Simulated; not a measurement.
Rigid (111) slab of LaP, space group Fm-3m (No. 225):

```
CELL_PARAMETERS angstrom
4.28032 0.00000 0.00000
-2.14016 3.70687 0.00000
0.00000 0.00000 25.73717
ATOMIC_POSITIONS crystal
La 0.33333 0.66667 0.33026
P 0.66667 0.33333 0.39816
La 0.00000 0.00000 0.46605
P 0.33333 0.66667 0.52747
La 0.66667 0.33333 0.60000
P 0.00000 0.00000 0.65470
```

Computed with an electronic-structure code, DFT PBE, scalar-relativistic, plane waves, PAW. Cutoff 420 eV; k points 9×9×1 on the computed 7-atom cell (Γ-centred); Gaussian smearing, width 0.10 eV; no spin polarisation. The cell repeats along c with a dipole correction in the vacuum.

An adatom of O is held over the places (i/4, j/4) of the 1×1 surface cell, counted from the highest atom (P), and only its height relaxes; one adatom per 15.9 Å².

(1) What is the energy landscape, counted from its lowest point?

The slab is thin and held rigid, with forces of up to 4.2 eV/Å left on its atoms, so relaxing it could reorder the places.

Without spin polarisation weakly bound places lie too high for an open-shell atom.

The grid of places doesn't hold the threefold sites of this hexagonal cell, which may bind more strongly.

Spin-orbit coupling is left out, which matters for the bands of heavy elements.

Results:

(1) Energies in eV:

```csv
i,j=0,j=1,j=2,j=3
0,0.34,0.00,1.02,0.00
1,0.00,0.00,0.08,0.08
2,1.02,0.98,1.02,0.08
3,0.00,0.98,0.98,0.00
```

Heights over the highest slab atom in Å:

```
i   j=0   j=1    j=2    j=3
0  1.52  1.08   0.36   1.08
1  1.08  1.08  -0.11  -0.11
2  0.36  0.61   0.36  -0.11
3  1.08  0.61   0.61   1.08
```

Wall times, where recorded: PBE cell relaxation (2 atoms), 7.6 s; PBE relaxation (6 runs, 6 to 7 atoms), 53 s to 4.7 min each. They ran on 2 threads of Arm Neoverse V1. Launch command: `dft run input.yaml --threads 2 --pin off --max-ram 5632MiB --backend cpu --events-out ev --progress --plain --runs-dir out`. Each time covers all that its run computed. The hosts were shared, so the times are rough. The program was a development build.
